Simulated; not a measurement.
**Question.** Monolayer La (P4/mbm in the vacuum cell, 4 atoms; La with 5 neighbours) is relaxed with PBE (plane waves, PAW). What in-plane lattice and thickness result?

**Answer.** a = 6.449 Å; 0.00 Å between the outermost nuclei.

Electronic character: metallic. Work function: 3.20 eV. Gap with spin–orbit coupling: none.

The layer was typed in or built on a layer type; whether it exists free-standing was not checked. It is flat by the symmetry kept. The cell was relaxed with PBE under the symmetry of its start; its stability against distortions is not shown here. The layer was run without spin polarisation, so a magnetic state was not tried. Spin–orbit coupling is left out wherever it is not named.

Potentials: the later of the program's two PAW sets.
